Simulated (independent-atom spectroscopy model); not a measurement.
## Ion backscattering of La₃PbI₃

Material: La₃PbI₃, density 6.02 g/cm³ (from a DFT-relaxed cell). Simulated ion backscattering from a thin film (Rutherford cross sections with L'Ecuyer screening, mean atomic weights, no energy loss or resonances); ideal resolution, and atoms about as light as the ion give no peak.

Input settings:

```yaml
task: "rbs"
elements: ["La", "Pb", "I"]
counts: [3, 1, 3]
density: 6.02   # g/cm^3
ion: "He"
ion_energy: 2.0   # MeV
scattering_angle: 170   # deg
```

Conditions: 2 MeV ⁴He ions, scattering angle 170°.

| energy (keV) | assignment | relative intensity | kinematic factor | cross section (b/sr) |
| --- | --- | --- | --- | --- |
| 1765 | I | 86.5 | 0.8823 | 3.65 |
| 1784 | La | 100.0 | 0.8919 | 4.22 |
| 1852 | Pb | 68.6 | 0.9262 | 8.68 |
